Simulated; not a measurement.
YOF:
```xyz
6
Lattice="1.8871 1.0895 6.2730 -1.8871 1.0895 6.2730 0.0000 -2.1790 6.2730" Properties=species:S:1:pos:R:3 pbc="T T T"
Y      0.0000     0.0000    13.9499
Y      0.0000     0.0000     4.8692
O      0.0000     0.0000    11.6966
O      0.0000     0.0000     7.1225
F      0.0000     0.0000     2.4493
F      0.0000     0.0000    16.3698
```

x, y and z are the axes in which the lattice vectors are written.

Question: Give the high-frequency dielectric tensor and the Born effective charge tensors of the independent atoms from DFPT, PBEsol in a plane-wave PAW code.

Answer: 
ε∞:
```
3.57  0.00  0.00
0.00  3.57  0.00
0.00  0.00  3.31
```
Z* of atom 1 (Y), rows: field, columns: displacement, in e:
```
3.77  0.00  0.00
0.00  3.77  0.00
0.00  0.00  3.54
```
Z* of atom 3 (O), rows: field, columns: displacement, in e:
```
-2.42   0.00   0.00
 0.00  -2.42   0.00
 0.00   0.00  -1.87
```
Z* of atom 5 (F), rows: field, columns: displacement, in e:
```
-1.35   0.00   0.00
 0.00  -1.35   0.00
 0.00   0.00  -1.67
```

Space group R-3m. The first step of the workflow began from a Materials Project structure, measured or hypothetical; the Crystallography Open Database files this formula in space group No. 166, but the cells were not matched. Whether it is the stable phase at ambient conditions was not checked. The cell was relaxed with PBEsol under the symmetry of its start; whether a distortion lowers the energy is not shown. No spin polarisation was allowed. Spin–orbit coupling is left out wherever it is not named.

Potentials: the earlier of the program's two PAW sets. The files were generated under PBE; for other functionals the program regenerates the frozen cores, and for LDA and PBEsol the local potential too.
